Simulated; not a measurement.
AlCu₂ and its competing phases

Method: DFT PBE, scalar-relativistic, plane waves, PAW. All cells share a 420 eV cutoff and Γ-centred k meshes spaced at most about 0.3 Å⁻¹ (about 0.25 or finer for metals, 2π included). No spin polarisation.

Energies over the elements count from the elements' standard structures at the same level, with no fitted energy shifts.

Temperature and zero-point effects are left out.

The competitors are the elements and 6 reference phases of this chemical system (from databases or known types: Al2Cu, Al3Cu, Al3Cu2, Al4Cu9, AlCu, AlCu3), relaxed at the same level; other known phases may be missing.

The candidate was reached from: ErH2 type (Fm-3m).

```
Al Cu
1.0
     0.00000    2.84783    2.84783
     2.84783    0.00000    2.84783
     2.84783    2.84783    0.00000
Al Cu
1 2
Direct
  0.00000 0.00000 0.00000
  0.25000 0.25000 0.25000
  0.75000 0.75000 0.75000
```

Problem. Into what would it decompose?

Solution. Its formation energy is 0.155 eV/atom. The lowest competing mixture at this composition is this:

```tsv
phase	space group	source	share of atoms	ΔE_f (eV/atom)
AlCu	P-1 (No. 2)	Materials Project	0.1333	-0.220
Al4Cu9	P-43m (No. 215)	Materials Project	0.8667	-0.217
```

The mixture lies at -0.217 eV/atom, and the candidate lies 0.37 eV/atom above it. The candidate matches no cell in the subsets of the Crystallography Open Database and the Materials Project at hand. A phase this far over the hull is unlikely to be made. It has the fluorite type.
